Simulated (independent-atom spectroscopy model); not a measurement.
Calculated for a thin film: kinematic factor at the mean atomic weight, Rutherford cross section in the laboratory frame with L'Ecuyer screening, area = atoms × cross section. Energy loss, isotope splitting and nuclear resonances are left out, resolution is ideal, and atoms about as light as the ion give no peak. Conditions: 2 MeV ⁴He ions, scattering angle 170°.

Question: Which composition gives this spectrum?

```tsv
energy (keV)	relative intensity
1105	16.1
1131	12.5
1672	100.0
```

In this model the signal per atom, relative to the largest, is 0.107 for the peak at 1105, 0.125 for the peak at 1131, 1.00 for the peak at 1672.

A. Y₂AlSi₂
B. Y₂Al₃Si₂
C. YAl₂Si₂
D. YAlSi

Answer: B. Assignments: 1105 Al, 1131 Si, 1672 Y. Intensity over signal per atom gives Al 16.1/0.107 ≈ 150, Si 12.5/0.125 ≈ 100, Y 100.0/1.00 ≈ 100, in the ratio 3 : 2 : 2.
